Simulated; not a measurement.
NbO$_{2}$:
Space group I4₁/a, origin choice 1 (No. 88); a = 13.6308 Å, b = 13.6308 Å, c = 5.9932 Å, α = 90.00°, β = 90.00°, γ = 90.00°

```tsv
atom	site	symmetry	x	y	z
Nb	16f	1	0.6127	0.1275	0.0992
Nb	16f	1	0.1327	0.1246	0.0964
O	16f	1	0.2734	0.1246	0.1260
O	16f	1	0.2374	0.3740	0.1200
O	16f	1	0.1271	0.0280	0.3827
O	16f	1	0.0134	0.3771	0.1067
```
(The calculation used a cell of 48 atoms; values per cell refer to that cell.)

This is the PBEsol-relaxed structure.

Task: All from plane-wave PAW PBEsol, unless another level is named. Give the smallest direct gap on the standard path.

Result: 0.53 eV.

Task: Predict the formation energy from the elements (no fitted shifts).

Result: -2.57 eV/atom.

Task: Give the band gap.

Result: 0.40 eV (indirect).

Space group I4_1/a. The first step of the workflow began from a Materials Project structure, measured or hypothetical; the Crystallography Open Database files this formula in space group No. 88, but the cells were not matched. Whether it is the stable phase at ambient conditions was not checked. The PBEsol relaxation kept the symmetry of its start; whether a distortion lowers the energy is not shown. The run is not spin-polarised. The references are the lowest solids computed at this level, not always the standard phases (solids in place of the gases). Spin–orbit coupling is left out wherever it is not named.

Potentials: the earlier of the program's two PAW sets. The files were generated under PBE; for other functionals the program regenerates the frozen cores, and for LDA and PBEsol the local potential too.
